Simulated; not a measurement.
CaCd2As2 in space group P-3m1 (No. 164; As on 2d, Cd on 2d, Ca on 1a) at seven volumes, PBE in a plane-wave PAW code, shape and atoms relaxed at each. One row is withheld.

```
V (Å³/atom)  P (GPa)
-----------  -------
22.523             ?
23.265          3.48
24.008          1.59
24.750          0.00
25.493         -1.37
26.235         -2.52
26.978         -3.46
```

Fit the shown pressures and predict the withheld one.

P = (3/2)B₀(x^(7/2) − x^(5/2))[1 + (3/4)(B′ − 4)(x − 1)] with x = (V₀/V)^(2/3). Least squares on the six rows gives V₀ = 24.744 Å³/atom, B₀ = 49.0 GPa, B′ = 4.62. At V = 22.523, x = 1.0647 and P = 5.73 GPa. The run itself gave 5.68 GPa.

The workflow started from an entry of the Crystallography Open Database (COD). Whether it is the stable phase at ambient conditions was not checked. Symmetry was held in the PBE relaxation; whether a distortion lowers the energy is not shown.

Potentials: the later of the program's two PAW sets.
